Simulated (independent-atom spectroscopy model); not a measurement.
## X-ray reflectivity of Cr / GaAs

Model calculation of the specular X-ray reflectivity by Parratt recursion with Névot-Croce roughness and Henke factors; no beam divergence or background; θ is the grazing angle of incidence, not 2θ. Photon energy 17479.3 eV; layers from the top.

```
layer  density (g/cm³)  thickness (nm)  roughness of its top (nm)
   Cr             6.82            10.7                       0.23
 GaAs             5.32       substrate                       0.64
```

```tsv
θ (°)	log₁₀ R
0.09	-0.01
0.13	-0.03
0.17	-0.32
0.21	-1.05
0.25	-1.94
0.29	-1.95
0.33	-2.08
0.37	-2.47
0.41	-2.90
0.45	-2.91
0.49	-2.91
0.53	-3.12
0.57	-3.45
0.61	-3.58
0.65	-3.55
0.69	-3.63
0.73	-3.84
0.77	-4.04
0.81	-4.08
0.85	-4.10
0.89	-4.20
0.93	-4.37
0.97	-4.48
1.01	-4.52
1.05	-4.57
1.09	-4.68
1.13	-4.80
1.17	-4.87
1.21	-4.93
1.25	-5.00
1.29	-5.09
1.33	-5.18
1.37	-5.25
1.41	-5.31
1.45	-5.39
1.49	-5.47
1.53	-5.54
1.57	-5.61
1.61	-5.68
1.65	-5.75
```

The reflectivity stays below one half from 0.17° on. Away from its ends the grid shows 1 minimum deeper than 0.02 in log₁₀ R, and log₁₀ R is -5.8 at 1.65°.
